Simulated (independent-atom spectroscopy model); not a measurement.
Simulated ion backscattering from a thin film (Rutherford cross sections with L'Ecuyer screening, mean atomic weights, no energy loss or resonances); ideal resolution, and atoms about as light as the ion give no peak. Conditions: 2 MeV ⁴He ions, scattering angle 170°.

Question: Which composition gives this spectrum?

```
energy (keV)  relative intensity
        1755               100.0
        1816                68.8
```

In this model the signal per atom, relative to the largest, is 0.581 for the peak at 1755, 1.00 for the peak at 1816.

A. Ho₄Sb₃
B. Ho₂Sb₅
C. HoSb
D. HoSb₂

Answer: B. Assignments: 1755 Sb, 1816 Ho. Intensity over signal per atom gives Sb 100.0/0.581 ≈ 170, Ho 68.8/1.00 ≈ 69, in the ratio 5 : 2.
